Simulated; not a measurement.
Consider the following.

MgTe:
```
CELL_PARAMETERS angstrom
      4.57356     0.00000     0.00000
     -2.28678     3.96082     0.00000
      0.00000     0.00000    22.38806
ATOMIC_POSITIONS crystal
  Mg 0.00000 0.00000 0.99967
  Mg 0.00000 0.00000 0.49967
  Mg 0.66667 0.33333 0.83327
  Mg 0.33333 0.66667 0.33327
  Mg 0.66667 0.33333 0.16659
  Mg 0.33333 0.66667 0.66659
  Te 0.00000 0.00000 0.87455
  Te 0.00000 0.00000 0.37455
  Te 0.66667 0.33333 0.70814
  Te 0.33333 0.66667 0.20814
  Te 0.66667 0.33333 0.04148
  Te 0.33333 0.66667 0.54148
```

This is the r²SCAN-relaxed structure. Tensor components refer to the Cartesian frame of this cell.

### Question
All from DFT-r²SCAN with PAW potentials, unless another level is named. Estimate the Debye temperature from the elastic constants.

### Answer
197 K.

### Question
Predict the elastic constants (relaxed ions, GPa).

### Answer
C11 = 56.9, C12 = 30.5, C13 = 24.8, C33 = 62.7, C44 = 11.7.

### Question
Next, the highest zone-centre frequency (without LO–TO term)?

### Answer
284 cm^-1.

Space group P6_3mc. A made-up cell: these elements were put on the sites of a structure type; the Crystallography Open Database files this formula in space group No. 186, but the cells were not matched. Whether it is the stable phase at ambient conditions was not checked. The r²SCAN relaxation kept the symmetry of its start; whether a distortion lowers the energy is not shown. Spin–orbit coupling is left out wherever it is not named.

Potentials: the later of the program's two PAW sets.
